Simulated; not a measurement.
Values for one crystal, relaxed and computed with DFT-PBEsol with PAW potentials; other levels are named.

```yaml
volume_per_atom: 10.55 Å³
electronic_character: metallic (no gap)
zone_centre_stability: no imaginary mode at Γ
Pressure derivative B′: 2.6
Bulk modulus (Birch–Murnaghan fit): 182 GPa
Formation energy from the elements (no fitted shifts): -0.55 eV/atom
Density of states at the Fermi level: 0.15 states/eV per atom (mean over ±0.08 eV)
```

### Question
Which compound is it?
A) AlV2C, P6_3/mmc (Al on 2c, V on 4f, C on 2a)
B) AlSiCN, P3m1 (Pearson symbol hP8)
C) SiRh, P2_1/c (Si on 4e, Rh on 4e)
D) Si2W, P6_222 (Si on 6j, W on 3d)

### Answer
B, AlSiCN, P3m1 (Pearson symbol hP8)

The start of the workflow was typed in or built on a structure type; the Crystallography Open Database copy checked does not list it. Its standing as an ambient phase is unchecked. The cell was relaxed with PBEsol under the symmetry of its start. The references are the lowest solids computed at this level, not always the standard phases (solids in place of the gases).

Potentials: the earlier of the program's two PAW sets. The files were generated under PBE; for other functionals the program regenerates the frozen cores, and for LDA and PBEsol the local potential too.
